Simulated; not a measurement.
# AlIn2: start and end of a relaxation

The guess for AlIn2 was made by a generator: species swapped into a database cell of FeSi2 (P4/mmm, No. 123), with Al on the Fe sites and In on the Si sites. The dimensions are guesses.

POSCAR.start

```
Al In
1.0
     3.13201    0.00000    0.00000
     0.00000    3.13201    0.00000
     0.00000    0.00000    5.96717
Al In
1 2
Direct
  0.00000 0.00000 0.00000
  0.50000 0.50000 0.72860
  0.50000 0.50000 0.27140
```

Method: DFT PBE, scalar-relativistic, plane waves, PAW. Cutoff 420 eV, Gaussian smearing, Γ-centred meshes. Cell and atoms relax first on a coarse mesh, the cell is then made exact in the group found at 0.06 to 0.08 Å, and last on a converged mesh; the steps can't lower the symmetry of their start. No spin polarisation.

POSCAR.end

```
Al In
1.0
     3.24556    0.00000    0.00000
     0.00000    3.24556    0.00000
     0.00000    0.00000    7.13769
Al In
1 2
Direct
  0.00000 0.00000 0.00000
  0.50000 0.50000 0.71415
  0.50000 0.50000 0.28585
```

The symmetry stays P4/mmm (No. 123). The volume per atom grows by 28.4 %, from 19.5 to 25.1 Å³. The shortest distance goes from 2.73 Å (In–In) to 3.06 Å (In–In). The ratio c/a of the conventional cell changes by a factor of 1.15.

- Volume per atom: 25.06 Å³
- Density: 5.67 g/cm³
- Energy over the elements: +0.13 eV/atom
- Gap on the 12×12×6 mesh of the 3-atom cell: 0 eV (a metal)

Formation energies are uncorrected and refer to the elements' standard structures at the same level. A positive value: parting into the elements would lower its energy.

The last run used Gaussian smearing of 0.10 eV. Symmetry constrained the relaxation, so the result can be a saddle point. Another cell of the same search, in C2/c, lies 54 meV/atom lower, so this cell isn't the stable form at this level.

Cost: 3 of the runs behind this (PBE cell relaxation; inputs of 3 to 6 atoms) took 17 s to 2.7 min of wall time each, on one thread of Intel Xeon 6975P-C (Granite Rapids). Launch command: `dft run input.yaml --threads 1 --pin off --max-ram 2560MiB --backend cpu --events-out ev --progress --plain --runs-dir out`. The hosts were shared, so the times are rough. The program was a development build.
